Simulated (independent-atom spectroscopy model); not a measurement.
Simulated ion backscattering from a thin film (Rutherford cross sections with L'Ecuyer screening, mean atomic weights, no energy loss or resonances); ideal resolution, and atoms about as light as the ion give no peak. Conditions: 2 MeV ⁴He ions, scattering angle 150°.

Question: Every element of the compound shows at least one peak. Which elements are present, and in what ratio?

```csv
energy (keV),relative intensity
1363,23.2
1491,11.4
1655,100.0
```

In this model the signal per atom, relative to the largest, is 0.309 for the peak at 1363, 0.456 for the peak at 1491, 1.00 for the peak at 1655.

Answer: K₃VSe₄. Assignments: 1363 K, 1491 V, 1655 Se. Intensity over signal per atom gives K 23.2/0.309 ≈ 75, V 11.4/0.456 ≈ 25, Se 100.0/1.00 ≈ 100, in the ratio 3 : 1 : 4.
